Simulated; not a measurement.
ZrZn: distorted cells

Computed with DFT PBEsol, scalar-relativistic, plane waves, PAW.

Cutoff 420 eV; k points 12×12×12 on the computed 2-atom cell (Γ-centred); Gaussian smearing, width 0.10 eV; no spin polarisation.

Reference cell:

```xyz
2
Lattice="3.3360 0.0000 0.0000 0.0000 3.3360 0.0000 0.0000 0.0000 3.3360" Properties=species:S:1:pos:R:3 pbc="T T T"
Zr    1.6680    1.6680    1.6680
Zn    0.0000    0.0000    0.0000
```

Each variant moves atoms of this cell by the vectors given, if any (Å), and then applies a symmetric strain (tensor components, Cartesian axes). The reference cell isn't relaxed at this level. Energies are per atom at zero smearing, counted from the lowest variant. Pressure is positive in compression.

1. strain (xx yy zz yz xz xy, %) 0.23 -2.24 -3.21 -1.17 -1.03 3.00; moves: Zr1 (-0.002, 0.029, 0.008); Zn2 (0.002, -0.029, -0.008)
2. strain (xx yy zz yz xz xy, %) -2.21 -2.21 -2.21 0.00 0.00 0.00
3. strain (xx yy zz yz xz xy, %) 3.72 3.72 3.72 0.00 0.00 0.00
4. strain (xx yy zz yz xz xy, %) 1.06 1.06 1.06 -2.00 2.00 2.00
5. no strain; moves: Zn2 (0.000, 0.090, 0.000)
6. strain (xx yy zz yz xz xy, %) 1.67 1.67 1.67 0.00 0.00 0.00
7. strain (xx yy zz yz xz xy, %) 2.28 2.28 2.28 0.00 0.00 0.00
8. strain (xx yy zz yz xz xy, %) -0.01 -0.01 -0.01 -4.00 -4.00 -4.00; moves: Zr1 (0.058, 0.058, 0.058); Zn2 (-0.058, -0.058, -0.058)

| result | ΔE (meV/atom) | P (GPa) | largest force (eV/Å) |
| --- | --- | --- | --- |
| A | 21.9 | 2.22 | 0.29 |
| B | 171.1 | -0.81 | 1.59 |
| C | 12.5 | -4.05 | 0.35 |
| D | 125.9 | -12.83 | 0.00 |
| E | 45.9 | -6.83 | 0.00 |
| F | 0.0 | 3.48 | 0.00 |
| G | 64.6 | -10.09 | 0.00 |
| H | 43.8 | -8.73 | 0.00 |

(1) Which variant gave which result?

Answers

(1) A is 1, B is 8, C is 5, D is 3, E is 4, F is 2, G is 7, H is 6. The pressure falls as the cell grows: from the smallest volume to the largest the variants are 2, 1, 8, 5, 4, 6, 7, 3.

Run times: 8 timed runs behind this (PBEsol single point; inputs of 2 atoms) needed 6.9 s to 1.7 min of wall time each (median 14 s), on one thread (processor not recorded). Launch command: `dft run input.yaml --threads 1 --pin off --max-ram 1331MiB --backend cpu --events-out ev --progress --plain --runs-dir out`. The program was a development build.
